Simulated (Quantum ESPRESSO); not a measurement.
Field gradients of ScF3 from a PBE PAW density (pw.x of a modified build of Quantum ESPRESSO, JTH datasets) with the all-electron reconstruction of Petrilli and co-workers. The input of pw.x:

```
&CONTROL
  calculation = 'scf'
  prefix = 'x'
  pseudo_dir = './pseudo'
  outdir = './out'
  tprnfor = .true.
/
&SYSTEM
  ibrav = 0
  nat = 4
  ntyp = 2
  ecutwfc = 45
  ecutrho = 180
  occupations = 'fixed'
  nbnd = 20
/
&ELECTRONS
  conv_thr = 1e-11
/
ATOMIC_SPECIES
Sc 44.956 Sc.GGA_PBE-JTH.UPF
F 18.998 F.GGA_PBE-JTH.UPF
CELL_PARAMETERS angstrom
    2.885408393638     1.665891312789     2.284524060000
   -2.885408393638     1.665891312789     2.284524060000
   -0.000000000000    -3.331782625578     2.284524060000
ATOMIC_POSITIONS crystal
Sc     0.000000000000     0.000000000000     0.000000000000
F      0.500000000000     0.000558145200     0.999441854800
F      0.999441854800     0.500000000000     0.000558145200
F      0.000558145200     0.999441854800     0.500000000000
K_POINTS automatic
6 6 6 0 0 0
```
The cell was made here from a computed Materials Project entry: strained by -2 % along the unique axis and by +1 % across it, atoms relaxed (PBE without dispersion, pw.x of Quantum ESPRESSO, symmetry kept). The parent is ScF3 in R32; whether this form has been observed was not checked. Stability against distortions was not tested. The run has no spin polarisation.

Vzz is the sum of three terms, each taken along its main axis: the smooth valence density, the ions (nucleus and frozen core) with the augmentation charges of all other spheres, and the all-electron minus smooth density in the atom's own sphere. The split hangs on the datasets.  Cores are frozen. Against all-electron runs on small test molecules, this scheme's |Vzz| missed by −11 % on Sc, −6 to +4 % (−29 % in KF) on F.

```csv
site,smooth valence density,ions and other spheres,own sphere,Vzz (a.u.)
Sc (atom 1),0.025,-0.024,___,___
"F (atoms 2, 3, 4)",-0.481,0.610,___,___
```

Q: What belongs in the gaps?

A: 
- Sc (atom 1), own sphere: 0.069
- Sc (atom 1), Vzz (a.u.): 0.069
- F (atoms 2, 3, 4), own sphere: 0.506
- F (atoms 2, 3, 4), Vzz (a.u.): 0.635
